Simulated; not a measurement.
Input:

Starting cell, NbAs (NbAs type, space group I4_1md):

```
NbAs
1.0
   -1.71967     1.71967     5.79648
    1.71967    -1.71967     5.79648
    1.71967     1.71967    -5.79648
Nb As
2 2
Cartesian
  0.00000   0.00000  11.57838
  0.00000   1.71967   2.88365
  0.00000   0.00000   4.83727
  1.71967   0.00000   1.93903
```

In each cell atom 3 (As, nearest neighbour Nb at 2.603 Å; its periodic images, 3.4 Å or more away, move with it) moves by s·(0.000, 0.000, 1.000) (along Cartesian z), the rest being held.

All values below come from PBEsol (plane waves to 420 eV, PAW, scalar-relativistic). k mesh 15×15×15 (Γ-centred), Fermi-Dirac smearing 0.05 eV. The energy includes the smearing's −TS. With partly filled bands, energies and forces of such displacements shift with the k mesh and the smearing. At this level the bands of NbAs touch or barely overlap. NbAs is run without spin polarisation. NbAs was relaxed with its symmetry unable to fall. Relaxed NbAs has the space group of a phase filed in the COD or a table of measured cells, and wasn't matched to it further. ΔE is measured from the undisplaced structure.

The scan covers s from -0.520 to 0.520 Å in 11 points.

Problem. Is this a single well or a double well?

Solution. A single well with its minimum at or next to zero displacement.

Problem. Is the energy the same for displacements of ±0.520 Å, and if not, which side lies higher?

Solution. Not even: the negative side lies higher at ±0.520 Å. With its periodic images moving along, the atom's site symmetry in this cell is mm2.

Problem. What force acts on the atom along the line at s = -0.520 Å?

Solution. 9.71 eV/Å.

Problem. What is the energy change at s = 0.520 Å?

Solution. 1425 meV/cell.

Problem. What is the force constant k = d²E/ds² of this move at s = 0?

Solution. 14.0 eV/Å².

(For displaced atoms, the force is minus the slope of the energy, and its curvature is a force constant, which sets phonon frequencies.)
